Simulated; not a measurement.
Relaxed W2C (CdI2 type, space group P-3m1):

```xyz
6
Lattice="6.0695 0.0000 0.0000 -1.5174 2.6282 0.0000 0.0000 0.0000 4.6563" Properties=species:S:1:pos:R:3 pbc="T T T"
C      0.0000     0.0000     0.0000
C      3.0347     0.0000     0.0000
W      0.0000     1.7521     1.1881
W      3.0347     1.7521     1.1881
W      1.5174     0.8761     3.4682
W      4.5521     0.8761     3.4682
```

Two-dimensional scan of atom 6 (W, nearest neighbour C at 2.117 Å; its periodic images, 3.0 Å or more away, move with it): u runs along (0.707, 0.707, 0.000), v along (0.000, 0.000, 1.000) (Cartesian). Cell and other atoms are fixed.

The numbers are results of PBE-D3(BJ) (plane waves to 420 eV, PAW, scalar-relativistic), not measurements. k mesh 7×14×8 (Γ-centred), Fermi-Dirac smearing 0.05 eV. Points where atoms come too close for the PAW data are left out (x in tables, blank in figures). With partly filled bands, energies and forces of such displacements shift with the k mesh and the smearing. Fu and Fv are the components of the force on the atom. Spin-orbit coupling is left out, though W is heavy. W2C is run without spin polarisation. W2C was placed on the CdI2 prototype, with C on the Cd site and W on the I sites; trigonal W2C of this type has been reported, beside other arrangements of the carbon atoms. W2C was relaxed with its symmetry unable to fall.

Problem. Give the computed Fv (eV/Å) at all points of the grid u = -0.320, -0.213, -0.107, 0.000, 0.107, 0.213, 0.320 by v = -0.320, -0.213, -0.107, 0.000, 0.107, 0.213, 0.320.

Solution. Fv (eV/Å), with u across and v down:

```csv
v \ u,-0.320,-0.213,-0.107,0.000,0.107,0.213,0.320
-0.320,4.65,5.17,5.38,5.42,5.40,5.35,5.25
-0.213,2.60,3.28,3.59,3.67,3.59,3.44,3.18
-0.107,0.31,1.25,1.70,1.83,1.73,1.45,0.93
0.000,-2.21,-0.96,-0.27,-0.05,-0.23,-0.74,-1.58
0.107,-4.98,-3.36,-2.46,-2.19,-2.44,-3.18,-4.28
0.213,x,-6.05,-4.97,-4.62,-4.97,-5.86,-7.19
0.320,x,x,-7.78,-7.36,-7.72,-8.71,x
```

(For displaced atoms, the force is minus the slope of the energy, and its curvature is a force constant, which sets phonon frequencies.)
